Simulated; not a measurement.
Fe:
```cif
data_Fe
_chemical_formula_sum 'Fe1'
_space_group_name_H-M_alt 'P 1'
_space_group_IT_number 1
_cell_length_a 2.48235
_cell_length_b 2.48235
_cell_length_c 2.48235
_cell_angle_alpha 109.471
_cell_angle_beta 109.471
_cell_angle_gamma 109.471
loop_
_space_group_symop_operation_xyz
  'x, y, z'
loop_
_atom_site_label
_atom_site_type_symbol
_atom_site_fract_x
_atom_site_fract_y
_atom_site_fract_z
_atom_site_occupancy
Fe1 Fe 0.00000 0.00000 0.00000 1
```
The run started spin-polarised and ended ferromagnetic.

Relaxed with r²SCAN in a plane-wave PAW code. Indices refer to the conventional cell of Im-3m, a = 2.8664 Å, b = 2.8664 Å, c = 2.8664 Å, α = 90.00°, β = 90.00°, γ = 90.00°.

**Question.** Simulate the powder diffraction pattern (Cu Kα, λ = 1.54184 Å; lines above 1 %) up to 2θ = 90°.

**Answer.** Simulated powder pattern, Cu Kα, λ = 1.54184 Å (kinematic, ideal powder, no thermal factors, no anomalous dispersion; the 30 strongest lines at most, above 1 %, up to 2θ = 90°):

| 2θ (°) | d (Å) | I/Imax (%) | hkl |
|---|---|---|---|
| 44.71 | 2.027 | 100 | (110) |
| 65.08 | 1.433 | 15 | (200) |
| 82.42 | 1.170 | 28 | (211) |

The r²SCAN-relaxed cell is body-centred cubic. The final state is ferromagnetic, chosen from 4 collinear starts compared on coarse meshes (ties went to the first, and starts can fall back to one state), not a proven ground state. Textbook magnetic order: ferromagnetic. Other orbital occupations within this spin state were not tried. For itinerant 3d metals, meta-GGAs of the SCAN family and hybrids are commonly reported to give too large moments.

Potentials: the later of the program's two PAW sets.
